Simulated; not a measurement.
The relaxed structure here is a generated cell of CdSe: the first start was made by placing the elements on the sites of a structure type, and the end was not matched to a known phase here, so it may be hypothetical. Known forms of CdSe include space group No. 186, 216.

The end point of a relaxation of CdSe. Space group R-3m (No. 166). Calculation: PBE (plane waves to 420 eV, PAW, scalar-relativistic).

```xyz
4
Lattice="2.2807 1.3168 7.3015 -2.2807 1.3168 7.3015 0.0000 -2.6335 7.3015" Properties=species:S:1:pos:R:3 pbc="T T T"
Se     0.0000     0.0000    18.0236
Cd     0.0000     0.0000     6.6491
Cd     0.0000     0.0000    15.2556
Se     0.0000     0.0000     3.8810
```

```yaml
volume_per_atom: 32.89 Å³
band_gap: zero (metallic)
Density of states at the Fermi level: about 0.75 states/eV/atom (0.05 eV Fermi–Dirac broadening, 12×12×12 k-mesh)
shortest_distances: Se–Se 2.67 Å; Cd–Se 2.77 Å; Cd–Cd 2.94 Å
k-mesh: 12×12×12
```

Band energies at high-symmetry points (eV from the Fermi level; labels of this space group; no spin-orbit coupling), from −5 eV up to 5.0 eV:

| point | energies |
|---|---|
| Γ | -4.48 -4.37 -4.37 -0.69 -0.22 -0.22 2.50 4.20 4.20 4.77 |
| T | -4.36 -4.36 -2.81 -2.04 -0.26 -0.26 1.56 4.19 4.19 |
| H2 | -3.98 -3.59 -1.90 -1.36 -0.80 -0.34 0.38 2.18 3.26 4.21 |
| H0 | -3.98 -3.59 -1.90 -1.36 -0.80 -0.34 0.38 2.18 3.26 4.21 |
| L | -4.36 -3.39 -3.02 -1.84 -1.67 1.23 1.39 2.82 3.49 4.74 5.00 |
| S0 | -3.81 -3.73 -1.71 -1.62 -0.65 -0.44 0.37 2.17 3.75 3.77 |
| S2 | -3.81 -3.73 -1.71 -1.62 -0.65 -0.44 0.37 2.17 3.75 3.77 |
| F | -4.47 -3.89 -2.76 -1.38 -1.05 1.00 1.81 2.48 2.80 3.04 |

No spin polarisation in the result.

The run could not lose the symmetry of its start: the end is stationary, and may be a saddle point rather than a minimum.

It was reached from a disturbed copy of a F-43m (No. 216) cell (zinc blende type), against which it lies +0.82 eV/atom.
